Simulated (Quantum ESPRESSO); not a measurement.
```xyz
6
Lattice="4.2358 0.0000 0.0000 0.0000 4.2358 0.0000 0.0000 0.0000 9.4597" Properties=species:S:1:pos:R:3 pbc="T T T"
Pb     0.0000     2.1179     7.9720
Pb     2.1179     0.0000     1.4877
I      2.1179     0.0000     6.3553
I      0.0000     2.1179     3.1044
F      0.0000     0.0000     0.0000
F      2.1179     2.1179     0.0000
```
The geometry is a computed Materials Project entry, not a measured one. It is PbIF in P4/nmm; whether this form has been observed was not checked. Stability against distortions was not tested. The layers lie 3.3 Å apart; this gap hangs on dispersion, and neither it nor the stacking was checked against the measured crystal.

A lattice sum over point charges, one formal value an element (Pb +2, I -1, F -1), with no Sternheimer factor, costs far less than a self-consistent run. Taken along the main axis of each site's self-consistent tensor, it gives:

| site | V along that axis, point charges (a.u.) |
|---|---|
| Pb (atoms 1, 2) | -0.004 |
| I (atoms 3, 4) | -0.005 |

How do the values of PBE PAW (JTH datasets; density from pw.x of a modified build of Quantum ESPRESSO, gradients reconstructed from it by a script) compare?


```
site  Vzz, PAW (a.u.)  PAW over point charges
----  ---------------  ----------------------
Pb              0.900                    -200
I              -0.953                     170
```
Along that axis the sign differs on Pb.  Cores are frozen. Pb, I had no test against all-electron runs. Spin–orbit coupling is left out, a limit on Pb, I.
